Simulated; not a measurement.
TiZnO$_{3}$, in the lowest of the structures calculated here: R-3, hexagonal axes (No. 148), hR10; a = b = 5.0607 Å, c = 13.8228 Å, α = β = 90.00°, γ = 120.00°; Ti 6c (0.000, 0.000, 0.146); Zn 6c (0.000, 0.000, 0.361); O 18f (0.350, 0.037, 0.088). All values below come from PBEsol (plane waves to 420 eV, PAW, scalar-relativistic). Element references, the lowest calculated here: Zn (P6₃/mmc), Ti (P6₃/mmc), O (C2/m, ferromagnetic, forced by one molecule a cell; α-O2 is antiferromagnetic); gases are represented by their molecular solids.

Problem. Predict the formation energy of this R-3 form of TiZnO3 from the elements from PBEsol.

Solution. -2.46 eV/atom.

Static energies, no anion corrections, no zero-point energy. Values are rounded to 0.01 eV/atom. The compounds carry no spin polarisation.
